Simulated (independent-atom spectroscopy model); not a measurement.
Model calculation of the refractive index n = 1 − δ + i β from Henke atomic scattering factors, independent atoms; the tables cover 30 eV to 30 keV.

The intended calculation: MgFeF₆, density 2.985 g/cm³, photon energy 12398.4 eV.

Q: This was typed. What does the program do?

```yaml
formula: MgFeF6
density: 2.985   # g/cm3
photon_energy: 12.3984   # eV
```

A: It refuses the input: photon energy outside the tables. The energy was typed in keV where eV is read. The sound input gives δ = 3.845e-06 and β = 7.383e-08.
